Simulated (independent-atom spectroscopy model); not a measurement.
# X-ray reflectivity of TiN / Al₂O₃

Model calculation of the specular X-ray reflectivity by Parratt recursion with Névot-Croce roughness and Henke factors; no beam divergence or background; θ is the grazing angle of incidence, not 2θ. Photon energy 8047.8 eV; layers from the top.

```
layer  density (g/cm³)  thickness (nm)  roughness of its top (nm)
  TiN             4.99            50.9                       0.11
Al₂O₃             3.95       substrate                       0.21
```

(θ (°), log₁₀ R): (0.070, -0.01), (0.090, -0.02), (0.110, -0.02), (0.130, -0.03), (0.150, -0.03), (0.170, -0.04), (0.190, -0.04), (0.210, -0.05), (0.230, -0.06), (0.250, -0.07), (0.270, -0.09), (0.290, -0.13), (0.310, -0.23), (0.330, -0.57), (0.350, -0.81), (0.370, -1.03), (0.390, -1.11), (0.410, -1.41), (0.430, -1.39), (0.450, -1.50), (0.470, -1.76), (0.490, -1.73), (0.510, -1.76), (0.530, -2.00), (0.550, -2.06), (0.570, -1.99), (0.590, -2.12), (0.610, -2.34), (0.630, -2.28), (0.650, -2.25), (0.670, -2.43), (0.690, -2.59), (0.710, -2.49), (0.730, -2.48), (0.750, -2.67), (0.770, -2.80), (0.790, -2.68), (0.810, -2.68), (0.830, -2.87), (0.850, -2.99), (0.870, -2.86), (0.890, -2.85), (0.910, -3.03), (0.930, -3.16), (0.950, -3.04), (0.970, -3.01), (0.990, -3.17), (1.010, -3.32), (1.030, -3.21), (1.050, -3.15), (1.070, -3.29), (1.090, -3.47), (1.110, -3.37), (1.130, -3.28), (1.150, -3.40), (1.170, -3.59), (1.190, -3.53), (1.210, -3.42), (1.230, -3.49), (1.250, -3.69)

The reflectivity stays below one half from 0.33° on. Away from its ends the grid shows 10 minima deeper than 0.02 in log₁₀ R, and log₁₀ R is -3.7 at 1.25°.
